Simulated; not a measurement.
Data:

WN:
Space group P-6m2 (No. 187); a = 2.850 Å, b = 2.850 Å, c = 2.894 Å, α = 90.00°, β = 90.00°, γ = 120.00°

| atom | site | symmetry | x | y | z |
|---|---|---|---|---|---|
| W | 1a | -6m2 | 0.0000 | 0.0000 | 0.0000 |
| N | 1f | -6m2 | 0.6667 | 0.3333 | 0.5000 |

This is the r²SCAN-relaxed structure.

All from r²SCAN (plane waves, PAW), unless another level is named. Estimate the electronic character.

metallic (no gap).

Next, the formation energy from the elements (no fitted shifts)?

-0.15 eV/atom.

And the density of states at the Fermi level?

0.50 states/eV per atom (mean over ±0.08 eV).

A made-up cell: these elements were put on the sites of a structure type; the Crystallography Open Database files this formula in space group No. 187, but the cells were not matched. Whether it is the stable phase at ambient conditions was not checked. Symmetry was held in the r²SCAN relaxation; whether a distortion lowers the energy is not shown. No spin polarisation was allowed. With an odd number of electrons in the cell and no spin polarisation, the count alone makes it a metal. The references are the lowest solids computed at this level, not always the standard phases (solids in place of the gases). Scalar-relativistic: spin–orbit coupling is off unless named, which matters more the heavier the elements.

Potentials: the later of the program's two PAW sets.
